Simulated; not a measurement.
BAs (zinc blende, space group No. 216) under volume change, PBE (plane waves, PAW), scaled uniformly.

```
V (Å³/atom)  E − E(relaxed) (meV/atom)  P (GPa)  gap on the k-mesh (eV)
-----------  -------------------------  -------  ----------------------
12.652                            54.3    15.05                    1.11
13.069                               ?        ?                       ?
13.486                             5.4     4.27                    1.17
13.903                             0.0     0.01                    1.20
14.320                             4.9    -3.64                    1.23
14.738                               ?        ?                       ?
15.155                            39.7    -9.45                    1.28
```

Problem. Fill in the missing entries.

Solution. 
- 13.069, E − E(relaxed) (meV/atom): 22.9
- 13.069, P (GPa): 9.25
- 13.069, gap on the k-mesh (eV): 1.14
- 14.738, E − E(relaxed) (meV/atom): 18.5
- 14.738, P (GPa): -6.78
- 14.738, gap on the k-mesh (eV): 1.26

Problem. What does a third-order Birch–Murnaghan fit give for V₀, B₀ and B′?

Solution. V₀ = 13.90 Å³/atom, B₀ = 131 GPa, B′ = 4.1.

Problem. How does the gap respond to pressure near equilibrium?

Solution. dE_g/d ln V ≈ 1.0 eV, so dE_g/dP = −(dE_g/d ln V)/B₀ ≈ -7.5 meV/GPa (for the gap sampled on this mesh).

Space group F-43m (zinc blende). The cell was relaxed with PBE under the symmetry of its start. The volume moved by 20 % from the start of the relaxation. Spin–orbit coupling is left out wherever it is not named.

Potentials: the later of the program's two PAW sets.
